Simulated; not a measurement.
The cell whose phonons are given is a generated cell of MgB2: the first start was made by placing the elements on the sites of a structure type, and the end was not matched to a known phase here, so it may be hypothetical. Known forms of MgB2 include space group No. 191.

Phonons of a relaxed structure of MgB₂ by density-functional perturbation theory (low response-accuracy setting, no LO–TO term) at Γ and zone-boundary points with q components 0 or ½ of the primitive reciprocal vectors. All values below come from PBEsol (plane waves to 420 eV, PAW, scalar-relativistic). Γ-centred k-mesh 18×18×6, Fermi–Dirac smearing 0.05 eV. The values are rounded to 5 cm⁻¹; in metals and narrow-gap cells they move by 10 % and more with mesh and smearing.

```xyz
6
Lattice="2.7469 -1.5187 0.0000 2.7469 1.5187 0.0000 -1.0398 0.0000 7.4996" Properties=species:S:1:pos:R:3 pbc="T T T"
B      4.0447     0.0000     0.7580
B      2.2831     0.0000     0.8067
B      0.4093     0.0000     6.7417
B      2.1709     0.0000     6.6930
Mg     0.3600     0.0000     2.4815
Mg     4.0939     0.0000     5.0181
```

Space group C2/m (No. 12).

```json
[
 {"q": "Γ", "wavenumbers (cm⁻¹; i marks imaginary)": "145i, 0 (×3), 175, 220, 230, 265, 310, 355, 445, 570, 690, 730, 740, 750, 905, 910"},
 {"q": "V (½, 0, 0)", "wavenumbers (cm⁻¹; i marks imaginary)": "195, 215, 225, 240, 260, 310, 345, 385, 420, 570, 605, 610, 675, 710 (×2), 790, 815, 880"},
 {"q": "Y2 (½, ½, 0)", "wavenumbers (cm⁻¹; i marks imaginary)": "205, 230, 245 (×2), 280, 285, 305, 420, 425, 460, 515, 625, 680, 690, 695, 755, 825, 870"},
 {"q": "A (0, 0, ½)", "wavenumbers (cm⁻¹; i marks imaginary)": "155i, 60, 70, 145, 165, 220, 230, 240, 270, 385, 450, 570, 690, 735, 740, 750, 910 (×2)"}
]
```

It is dynamically unstable: imaginary modes at Γ (145i cm⁻¹), A (0, 0, ½) (155i cm⁻¹).

Following the mode at A (0, 0, ½): The pattern moves B by 1.00, Mg by 0.44 (largest amplitude of each element, relative to the largest of all) and lowers the symmetry to C2/c (No. 15) in a cell of 12 atoms. On relaxation it does not go back: it reaches C2/c (No. 15), 0.01 eV/atom below the parent; volume +0.3 %.

Space group C2/c (No. 15); a = 5.4348 Å, b = 3.0999 Å, c = 15.0616 Å, α = 90.00°, β = 98.49°, γ = 90.00°

| atom | site | symmetry | x | y | z |
|---|---|---|---|---|---|
| B | 8f | 1 | 0.2562 | 0.4282 | 0.0517 |
| B | 8f | 1 | 0.0720 | 0.4389 | 0.4479 |
| Mg | 8f | 1 | 0.1290 | 0.0579 | 0.6637 |
(The calculation used a cell of 12 atoms; values per cell refer to that cell.)

Following the mode at Γ: The pattern moves B by 1.00, Mg by 0.41 (largest amplitude of each element, relative to the largest of all) and lowers the symmetry to P-1 (No. 2) in a cell of 6 atoms. On relaxation it does not go back: it reaches P-1 (No. 2), 0.01 eV/atom below the parent; volume +0.2 %.

```cif
data_B4Mg2
_chemical_formula_sum 'B4 Mg2'
_space_group_name_H-M_alt 'P-1'
_space_group_IT_number 2
_space_group_name_Hall '-P 1'
_cell_length_a 3.10149
_cell_length_b 3.10314
_cell_length_c 7.54156
_cell_angle_alpha 81.605
_cell_angle_beta 87.933
_cell_angle_gamma 60.941
loop_
_atom_site_label
_atom_site_type_symbol
_atom_site_symmetry_multiplicity
_atom_site_Wyckoff_symbol
_atom_site_fract_x
_atom_site_fract_y
_atom_site_fract_z
_atom_site_occupancy
B1 B 2 i 0.82077 0.48915 0.10380 1
B2 B 2 i 0.47894 0.14708 0.10359 1
Mg1 Mg 2 i 0.15604 0.74394 0.32789 1
```

No spin polarisation in the result.
